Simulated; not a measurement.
Question: Monolayer HfGe2N4 (MA2Z4 (octahedral core, outer Z over the far inner Z)-type, P-3m1 in the vacuum cell, 7 atoms) is relaxed with DFT-r²SCAN+D4 with PAW potentials. What in-plane lattice and thickness result?

Answer: a = 3.133 Å; 7.14 Å between the outermost nuclei.

Band gap: 1.78 eV (indirect). Valence-band maximum: at Γ. Conduction-band minimum: at M. Electron affinity (Kohn–Sham): 4.78 eV. Hole effective mass, in the valley at Γ: band 1: 0.95 mₑ; band 2: 0.28 mₑ. Electron effective mass with spin–orbit coupling, in the valley at M: 0.23 along x, 1.3 along y (mₑ). Hole effective mass with spin–orbit coupling, in the valley at Γ: 0.43 mₑ. HSE06 gap on the r²SCAN+D4 cell: 2.47 eV. HSE06 ionisation potential: 7.08 eV.

The layer was typed in or built on a layer type; whether it exists free-standing was not checked. The r²SCAN+D4 relaxation kept the symmetry of its start; whether a distortion lowers the energy is not shown. No spin polarisation was allowed. Spin–orbit coupling is left out wherever it is not named.

Potentials: the later of the program's two PAW sets.
